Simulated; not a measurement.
Te:
```
CELL_PARAMETERS angstrom
      4.19446     0.00000     0.00000
     -2.09723     3.63251     0.00000
      0.00000     0.00000    34.00000
ATOMIC_POSITIONS crystal
  Te 0.66667 0.33333 0.44671
  Te 0.00000 0.00000 0.50000
  Te 0.33333 0.66667 0.55329
```
The layer is periodic in x and y and isolated along z.

Relaxed with r²SCAN+D4.

Problem. All from plane-wave PAW r²SCAN+D4, unless another level is named. Give the ionisation potential (Kohn–Sham).

Solution. 5.21 eV.

Problem. Predict the hole effective mass with spin–orbit coupling, in the valley on the Γ–M line that runs along y, 31 % of the way from Γ.

Solution. 0.80 along x, 0.16 along y (mₑ).

Problem. Give the gap with spin–orbit coupling.

Solution. 0.52 eV.

Problem. What about the electron affinity (Kohn–Sham)?

Solution. 4.35 eV.

Space group P-3m1 (α-tellurene (1T)-type). The layer was typed in or built on a layer type; whether it exists free-standing was not checked. Symmetry was held in the r²SCAN+D4 relaxation; its stability against distortions is not shown here. Spin–orbit coupling is left out wherever it is not named.

Potentials: the later of the program's two PAW sets.
